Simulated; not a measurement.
A starting guess for IrW:

```yaml
crystal:
  lattice:
    - [2.73969, 0.00000, 0.00000]
    - [0.00000, 2.73969, 0.00000]
    - [0.00000, 0.00000, 3.79702]
  atoms:
    - { symbol: Ir, position: [0.00000, 0.00000, 0.00000] }
    - { symbol: W, position: [0.50000, 0.50000, 0.50000] }
```

Q: What pressure does PBE (plane waves, PAW) find here?

A: 23.9 GPa.

Q: Cell and atoms are relaxed under the start's symmetry. What changes?

A: The volume grows by 6.3 % and the energy changes by -69 meV/atom; space group P4/mmm. Structure at the end of this first relaxation, on a coarse k-mesh:
```yaml
crystal:
  lattice:
    - [2.77701, 0.00000, 0.00000]
    - [0.00000, 2.77701, 0.00000]
    - [0.00000, 0.00000, 3.92959]
  atoms:
    - { symbol: Ir, position: [0.00000, 0.00000, 0.00000] }
    - { symbol: W, position: [0.50000, 0.50000, 0.50000] }
```

The start of the workflow was typed in or built on a structure type; neither database checked (COD, Materials Project) lists it. COD files the formula under space group No. 51. Its standing as an ambient phase is unchecked. The cell was relaxed with PBE under the symmetry of its start; whether a distortion lowers the energy is not shown. No spin polarisation was allowed. Spin–orbit coupling is left out wherever it is not named.

Potentials: the later of the program's two PAW sets.
